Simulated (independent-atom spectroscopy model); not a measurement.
Neutron scattering length density of Gd₂MgIrO₆

Material: Gd₂MgIrO₆, density 8.608 g/cm³ (from a DFT-relaxed cell). Computed from tabulated neutron scattering lengths and cross sections; absorption goes as the wavelength, and magnetic scattering is left out. The compound holds a resonant absorber, so the scattering length and the 1/v rule are uncertain.

Wavelength 1.798 Å.

| Property | Result |
| --- | --- |
| Scattering length density | 5.77 × 10⁻⁶ Å⁻² |
| Absorption coefficient | 825 cm⁻¹ |
| Incoherent coefficient | 2.50 cm⁻¹ |
| N × coherent cross section (no crystal structure) | 0.841 cm⁻¹ |
| 1/e length, absorption and incoherent | 0.0121 mm |
| X-ray scattering length density at Cu Kα (rₑNΣf₁, Henke) | 56.5 × 10⁻⁶ Å⁻² |
